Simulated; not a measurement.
Problem. Each is relaxed and computed with PBEsol (plane waves, PAW). Which is the only metal?
(A) SiGe, wurtzite
(B) SiC, P6_422 (Si on 3c, C on 3d)
(C) SiO2, rutile
(D) MnSi, P2_13 (Mn on 4a, Si on 4a)

Solution. D, MnSi, P2_13 (Mn on 4a, Si on 4a). MnSi: metal; SiC: gap 0.77 eV (indirect); SiO2: gap 5.35 eV (direct); SiGe: gap 0.35 eV (indirect). Spin orders computed, not proven ground states: MnSi, P2_13 (Mn on 4a, Si on 4a) ferromagnetic. Typed or built starts, not in the databases checked: SiC, P6_422 (Si on 3c, C on 3d). Not the usual ambient phase: SiC, P6_422 (Si on 3c, C on 3d); SiO2, rutile. Standing as an ambient phase not checked: SiGe, wurtzite. All cells were relaxed under the symmetry of their starts (and spin orders); stability against distortions was not tested throughout. Scalar-relativistic: spin–orbit coupling is off unless named, which matters more the heavier the elements.

Potentials: the later of the program's two PAW sets.
